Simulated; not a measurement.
PtS:
```cif
data_Pt2S2
_chemical_formula_sum 'Pt2 S2'
_space_group_name_H-M_alt 'P 1'
_space_group_IT_number 1
_cell_length_a 3.47541
_cell_length_b 3.47541
_cell_length_c 6.06679
_cell_angle_alpha 90.000
_cell_angle_beta 90.000
_cell_angle_gamma 90.000
loop_
_space_group_symop_operation_xyz
  'x, y, z'
loop_
_atom_site_label
_atom_site_type_symbol
_atom_site_fract_x
_atom_site_fract_y
_atom_site_fract_z
_atom_site_occupancy
Pt1 Pt 0.50000 0.00000 0.50000 1
Pt2 Pt 0.00000 0.50000 0.00000 1
S1 S 0.00000 0.00000 0.75000 1
S2 S 0.00000 0.00000 0.25000 1
```

Relaxed with PBEsol.

Question: Decompose the optical modes at the zone centre into irreducible representations, and say which are infrared and Raman allowed.

Answer: Point group 4/mmm: Γ_opt = A2u + B1g + B2u + Eg + 2Eu. Infrared: A2u, Eu. Raman: B1g, Eg.

Question: Assign frequencies (DFPT, DFT-PBEsol with PAW potentials; without the LO–TO term).

Answer: Eu 108, B2u 167, Eg 322, A2u 406, Eu 408, B1g 476 cm⁻¹.

Subscripts of B labels follow the axes of the standard setting.

Space group P4_2/mmc. The workflow started from a Materials Project entry (that database holds measured and hypothetical structures alike); the Crystallography Open Database files this formula in space group No. 131, but the cells were not matched. Its standing as an ambient phase is unchecked. The PBEsol relaxation kept the symmetry of its start; whether a distortion lowers the energy is not shown. No spin polarisation was allowed. Spin–orbit coupling is left out wherever it is not named.

Potentials: the later of the program's two PAW sets.
